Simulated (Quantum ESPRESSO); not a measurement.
## Sr₂ZnWO₆: field gradients at the nuclei

```
Sr2WZnO6
1.0
    0.00000     4.03552     4.03552
    4.03552     0.00000     4.03552
    4.03552     4.03552     0.00000
Sr Zn W O
2 1 1 6
Direct
  0.75000   0.75000   0.75000
  0.25000   0.25000   0.25000
  0.50000   0.50000   0.50000
  0.00000   0.00000   0.00000
  0.75897   0.75897   0.24103
  0.24103   0.24103   0.75897
  0.24103   0.75897   0.75897
  0.75897   0.24103   0.24103
  0.75897   0.24103   0.75897
  0.24103   0.75897   0.24103
```
The cell comes from the Materials Project (a computed structure). It is Sr2ZnWO6 in Fm-3m; whether this form has been observed was not checked. Stability against distortions was not tested. Forces on the atoms reach 0.48 eV/Å at this level. The run has no spin polarisation.

Convention: |Vzz| is the largest principal value, η_Q = (Vxx − Vyy)/Vzz, |C_Q| = |eQVzz/h|. Cores are frozen. Against all-electron runs on small test molecules, this scheme's |Vzz| missed by −2 to +6 % on O. Static lattice: thermal averaging is not included.

Quadrupole moments taken as inputs (sizes, barn, from the tables of PySCF and pymatgen): ⁸⁷Sr 0.305, ⁶⁷Zn 0.15, ¹⁷O 0.0256.

What do the calculations give at each independent site (field gradients by a PBE PAW density (pw.x of a modified build of Quantum ESPRESSO, JTH datasets) with the all-electron reconstruction of Petrilli and co-workers, 22.5 Ha, k-mesh 5×5×5 through Γ)?


```tsv
site	site symmetry	Vzz (10²¹ V/m²)	η_Q	∣C_Q∣ (MHz)
Sr (atoms 1, 2)	-43m	0	–	0 (⁸⁷Sr)
Zn (atom 3)	m-3m	0	–	0 (⁶⁷Zn)
W (atom 4)	m-3m	0	–	–
O (atoms 5, 6, 7, 8, 9, 10)	4mm	2.41	0.00	1.49 (¹⁷O)
```
